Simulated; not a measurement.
Space group P6₄22 (No. 181); a = b = 3.0657 Å, c = 7.0311 Å, α = β = 90.00°, γ = 120.00°

```json
[
 {"atom": "Si", "site": "3c", "symmetry": "222", "x": "0.5000", "y": "0.0000", "z": "0.0000"},
 {"atom": "C", "site": "3d", "symmetry": "222", "x": "0.5000", "y": "0.0000", "z": "0.5000"}
]
```

### Question
Compute the powder pattern for Ag Kα radiation (λ = 0.560885 Å).

### Answer
Simulated powder pattern, Ag Kα, λ = 0.560885 Å (kinematic, ideal powder, no thermal factors, no anomalous dispersion; the 30 strongest lines at most, above 1 %, up to 2θ = 30°):

| 2θ (°) | d (Å) | I/Imax (%) | hkl |
|---|---|---|---|
| 12.13 | 2.655 | 25 | (1 0 -1 0) |
| 12.97 | 2.484 | 35 | (1 0 -1 1) |
| 13.74 | 2.344 | 11 | (0003) |
| 15.21 | 2.119 | 100 | (1 0 -1 2) |
| 18.37 | 1.757 | 3.8 | (1 0 -1 3) |
| 21.08 | 1.533 | 4.5 | (1 1 -2 0) |
| 21.59 | 1.498 | 10 | (1 1 -2 1) |
| 22.06 | 1.466 | 31 | (1 0 -1 4) |
| 23.03 | 1.405 | 27 | (1 1 -2 2) |
| 24.39 | 1.327 | 26 | (2 0 -2 0) |
| 25.26 | 1.283 | 1.7 | (1 1 -2 3) |
| 26.09 | 1.243 | 6.1 | (1 0 -1 5) |
| 27.69 | 1.172 | 5.7 | (0006) |
| 28.10 | 1.155 | 25 | (1 1 -2 4)+(2 0 -2 3) |

Cell and atoms are relaxed ones (PBEsol, not spin-polarised, no dispersion term). These elements were put into this structure type; it need not be a real phase. (spglib and pymatgen; tolerance 0.01 Å.)
